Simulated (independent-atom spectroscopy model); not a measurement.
Calculated: angle-resolved photoelectron peak ratio of a uniform film on a substrate, with effective attenuation lengths from TPP-2M inelastic mean free paths (nominal band gaps) corrected for elastic scattering by the single-scattering albedo, Dirac-Hartree-Slater cross sections, magic-angle geometry in the dipole approximation. Angles are from the surface normal. Film Ga₂O₃ (5.46 g/cm³) on SiO₂ (2.2 g/cm³), photon energy 1253.6 eV, peaks Ga 3p3/2 (film) and Si 2s (substrate).

Attenuation lengths: 1.84 nm for the film peak in the film, 1.77 nm for the substrate peak in the film and 2.93 nm in the substrate.

Q: The model is R = R∞·[1 − exp(−d/(L_f cos θ))]/exp(−d/(L_s cos θ)), with L_f and L_s the lengths of the film and substrate peaks in the film, and R∞ = 2.232 the ratio of the two bulk signals. How thick is the film?

| emission angle (°) | film/substrate ratio |
| --- | --- |
| 0 | 13.7 |
| 10 | 14.2 |
| 20 | 15.8 |
| 30 | 19.4 |
| 40 | 26.9 |
| 45 | 33.9 |
| 50 | 45.6 |
| 55 | 67.2 |

A: d = 3.5 nm. At normal emission 1 − exp(−d/L_f) = 0.851 and exp(−d/L_s) = 0.139, which gives R ≈ 13.7.
